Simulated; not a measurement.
An input:

Input:
```yaml
crystal:
  lattice:
    - [1.5122124407, 0.8730762597, 6.1139736396]
    - [-1.5122124407, 0.8730762597, 6.1139736396]
    - [0.0, -1.7461525194, 6.1139736396]
  atoms:
    - { symbol: Ag, position: [0.0, 0.0, 0.0] }
    - { symbol: Rh, position: [0.5, 0.5, 0.5] }
    - { symbol: O, position: [0.8874968169, 0.8874968169, 0.8874968169] }
    - { symbol: O, position: [0.1125031831, 0.1125031831, 0.1125031831] }
kpoints:
  mp_grid: { grid: [11, 11, 11] }
  band_path:
    path:
      - [[0.0, 0.0, 0.0], [0.5, 0.5, 0.5], [0.8197387477, 0.1802612523, 0.5]]  # Γ-T-H_2
      - [[0.5, -0.1802612523, 0.1802612523], [0.5, 0.0, 0.0], [0.0, 0.0, 0.0], [0.3401306262, -0.3401306262, 0.0]]  # H_0-L-Γ-S_0
      - [[0.6598693738, 0.0, 0.3401306262], [0.5, 0.0, 0.5], [0.0, 0.0, 0.0]]  # S_2-F-Γ
      - [VBM, CBM]
    npoints: 16
basis: { xc_grid: 2 }
hamiltonian:
  xc: lda
  pseudopotentials: { kind: paw }
scf:
  n_extra_bands: 8
  convergence: { dr2_threshold: 0.0000000001 }
  occupations: { method: fixed }
checkpoint: { write: static.run }
output:
  forces: true
  stress: true
  eigenvalues: true
  cutoff_correction: 700 eV
  dos:
    e_range: [-15.0, 12.0]
    de: 0.05
    nscf_kmesh: { grid: [16, 16, 16] }
    projected: { site_lists: { cell: [Ag, O, Rh] } }
```

Question: How many symmetry operations and irreducible k-points will the run report?

Answer: 12 operations, 146 of 1331 k-points.

Question: With a cutoff of 420 eV, how many plane waves at Γ?

Answer: 939.

It took about 50 core-seconds (a rough figure) on shared server cores.

Space group R-3m. The workflow started from a Materials Project entry (that database holds measured and hypothetical structures alike); the Crystallography Open Database copy checked does not list it. Its standing as an ambient phase is unchecked. The LDA relaxation kept the symmetry of its start; of distortions, only those at the zone centre were tested. The run is not spin-polarised.

Potentials: the later of the program's two PAW sets.

The program is a plane-wave DFT code.
